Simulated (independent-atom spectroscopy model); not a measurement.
# PrFe₄Sb₁₂: electron backscattering and penetration

Material: PrFe₄Sb₁₂, density 7.939 g/cm³ (from a DFT-relaxed cell). Monte Carlo simulation with 6000 electron tracks, free-atom Dirac elastic cross sections and the Joy-Luo stopping power; no straggling, secondaries or channelling.

Beam tilt 30° from the normal.

```csv
beam (keV),backscatter coefficient,mean exit energy / beam energy,depth holding 99 % of tracks (nm),median deposition depth (nm),radius holding 90 % of exits (nm)
3,0.42,0.73,66,18,33
20,0.43,0.75,1200,330,660
30,0.46,0.76,2300,640,1300
```

Run: 1.8 s of CPU time on 1 thread of Intel(R) Xeon(R) Processor @ 2.60GHz (shared host), peak memory 0.87 GiB.
